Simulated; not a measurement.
Input and command of a calculation (plane waves; scalar-relativistic PAW potentials unless the input names others):

```yaml
crystal:
  lattice:
    - [0.0, 3.0108033486, 3.0108033486]
    - [3.0108033486, 0.0, 3.0108033486]
    - [3.0108033486, 3.0108033486, 0.0]
  atoms:
    - { symbol: Li, position: [0.25, 0.25, 0.25] }
    - { symbol: Li, position: [0.75, 0.75, 0.75] }
    - { symbol: Li, position: [0.5, 0.5, 0.5] }
    - { symbol: Rh, position: [0.0, 0.0, 0.0] }
basis:
  ecutwfc: 500
kpoints:
  mp_grid: { grid: [12, 12, 12] }
hamiltonian:
  xc: r2scan
scf:
  occupations: { method: gaussian, width: 0.1 }
  max_iter: 5
output:
  forces: true
  eigenvalues: true
  stress: true
```

```bash
dft run input.yaml --threads 1 --pin off --max-ram 2560MiB --backend cpu --events-out ev --progress --plain --runs-dir out
```

Abridged log:
```
Basis set: ecut = 500 eV, 1411 PW (Γ), exchange–correlation on 128×128×128 points (64 copies of the dense FFT grid, shifted against one another)
Bands: 17, of which v1, the nominal top of the filled ones, is band 13 counted from 1 (12 counted from 0)
Symmetry: 48 space group operations
k-points: 72 of 1728
SCF iter   1: F=—  HF=-7030.694021 eV  |F-HF|=—  |Δ(HF+E_count)|=         —  Δρ=1.72e-2  dr2=3.18e-1  dr2_τ=1.74e-2  ethr=1.77e-3  ⟨swp⟩=4.2  Hψ=5107  notcnv=0
SCF iter   2: F=—  HF=-7030.690311 eV  |F-HF|=—  |Δ(HF+E_count)|=   3.71e-3  Δρ=9.28e-3  dr2=3.22e-2  dr2_τ=1.53e-2  ethr=1.22e-3  ⟨swp⟩=2.1  Hψ=2121  notcnv=0
SCF iter   3: F=—  HF=-7030.689886 eV  |F-HF|=—  |Δ(HF+E_count)|=   4.25e-4  Δρ=3.68e-3  dr2=9.05e-3  dr2_τ=1.37e-4  ethr=1.24e-4  ⟨swp⟩=3.1  Hψ=7032  notcnv=0
SCF iter   4: F=—  HF=-7030.688931 eV  |F-HF|=—  |Δ(HF+E_count)|=   9.55e-4  Δρ=9.94e-4  dr2=5.46e-4  dr2_τ=3.56e-5  ethr=3.48e-5  ⟨swp⟩=3.0  Hψ=6738  notcnv=0
SCF iter   5: F=—  HF=-7030.689060 eV  |F-HF|=—  |Δ(HF+E_count)|=   1.29e-4  Δρ=4.01e-4  dr2=2.06e-4  dr2_τ=6.50e-6  ethr=2.10e-6  ⟨swp⟩=2.0  Hψ=5993  notcnv=0
```

What is wrong with this input?

The fault is too few SCF iterations (scf.max_iter: not typed → 5, the first being the value of the sound run). Setting it back cures it. The log, from which this was withheld above, says: «Error: did not converge after 5 iterations: dr2 = 2.06e-4 (threshold 1.00e-7), under the density mixer `msr1`, which `scf.mixing.algorithm: auto` chose by the deck's other keys (type `scf.mixing.algorithm: msr1` to keep it); raise `scf.max_iter`, which need not help a stalled SCF, or adjust the mixing (`scf.mixing`) or, under a smearing, its width (`scf.occupations.width` …» The run stopped without converging. A reference run from the same start on usual settings converged with pressure -0.99 GPa, largest force 0.000 eV/Å, no gap on the mesh.

The run took 5.6 s on 1 thread of Intel(R) Xeon(R) Platinum 8375C CPU @ 2.90GHz (Ice Lake) (shared host), peak memory 0.48 GiB.